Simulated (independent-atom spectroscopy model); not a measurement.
Simulated ion backscattering from a thin film (Rutherford cross sections with L'Ecuyer screening, mean atomic weights, no energy loss or resonances); ideal resolution, and atoms about as light as the ion give no peak. Conditions: 1.5 MeV ⁴He ions, scattering angle 160°.

Question: Which composition gives this spectrum?

```
energy (keV)  relative intensity
         331                 1.1
        1151                58.4
        1343               100.0
```

In this model the signal per atom, relative to the largest, is 0.00572 for the peak at 331, 0.234 for the peak at 1151, 1.00 for the peak at 1343.

A. Ce₂NiB₁₀
B. CeNi₄B
C. Ce₂Ni₅B₄
D. Ce₃Ni₁₃B₂

Answer: C. Assignments: 331 B, 1151 Ni, 1343 Ce. Intensity over signal per atom gives B 1.1/0.00572 ≈ 200, Ni 58.4/0.234 ≈ 250, Ce 100.0/1.00 ≈ 100, in the ratio 4 : 5 : 2.
